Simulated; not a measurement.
How far is this Y2Be2Te3S2 from the hull?

All numbers below come from DFT PBE, scalar-relativistic, plane waves, PAW. All cells share a 420 eV cutoff and Γ-centred k meshes spaced about 0.3 Å⁻¹ or finer (0.25 for metals, 2π included). No spin polarisation.

The zero of energy is the elements' standard structures at the same level; no fitted shifts are applied.

These are static total energies at zero pressure. Spin–orbit coupling, which can matter for Te, is left out. The reference forms of S and Te are held partly by dispersion forces, which this level lacks.

The competitors are the elements and 10 reference phases of this chemical system (from databases or known types, among them BeS, BeTe, Y2S3, Y2Te3, Y2TeS2, Y5S7, YBe13, YS), relaxed at the same level; other known phases may be missing.

The candidate was reached from: a relaxed cell, shaken at random and relaxed again.

```
CELL_PARAMETERS angstrom
5.82775 0.00000 0.00000
-2.86545 6.72354 0.00000
-2.24163 -1.06203 7.14439
ATOMIC_POSITIONS crystal
Y 0.18633 0.92113 0.85781
Y 0.55187 0.53074 0.02377
Be 0.51284 0.34037 0.40463
Be 0.54099 0.64064 0.62983
Te 0.82763 0.68736 0.44934
Te 0.25373 0.28974 0.60775
Te 0.06420 0.55075 0.03031
S 0.64162 0.86171 0.83355
S 0.42079 0.17754 0.16301
```

The lowest competing mixture at this composition:

```json
{"phase": "BeS", "space group": "F-43m (No. 216)", "source": "COD", "share of atoms": "0.4444", "ΔE_f (eV/atom)": "-1.070"}
{"phase": "Y2Te3", "space group": "Fddd (No. 70)", "source": "Materials Project", "share of atoms": "0.5556", "ΔE_f (eV/atom)": "-1.449"}
```

Task: What are the hull's energy here, the candidate's formation energy and its margin?

Result: The hull lies at -1.281 eV/atom, the weighted sum of the last column. The candidate has -1.002 eV/atom, which is 0.28 eV/atom above it. A phase this far over the hull is unlikely to be made.
